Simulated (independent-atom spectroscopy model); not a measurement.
Sm₂Mo₂C₃: ion backscattering

Material: Sm₂Mo₂C₃, density 8.02 g/cm³ (from a DFT-relaxed cell). Simulated ion backscattering from a thin film (Rutherford cross sections with L'Ecuyer screening, mean atomic weights, no energy loss or resonances); ideal resolution, and atoms about as light as the ion give no peak.

Input settings:

```yaml
task: "rbs"
elements: ["Sm", "Mo", "C"]
counts: [2, 2, 3]
density: 8.02   # g/cm^3
ion: "H"
ion_energy: 0.2   # MeV
scattering_angle: 120   # deg
```

Conditions: 0.2 MeV ¹H ions, scattering angle 120°.

| energy (keV) | assignment | relative intensity | kinematic factor | cross section (b/sr) |
| --- | --- | --- | --- | --- |
| 155.4 | C | 1.5 | 0.7770 | 2.05 |
| 193.8 | Mo | 47.1 | 0.9690 | 97.9 |
| 196.0 | Sm | 100.0 | 0.9801 | 208 |
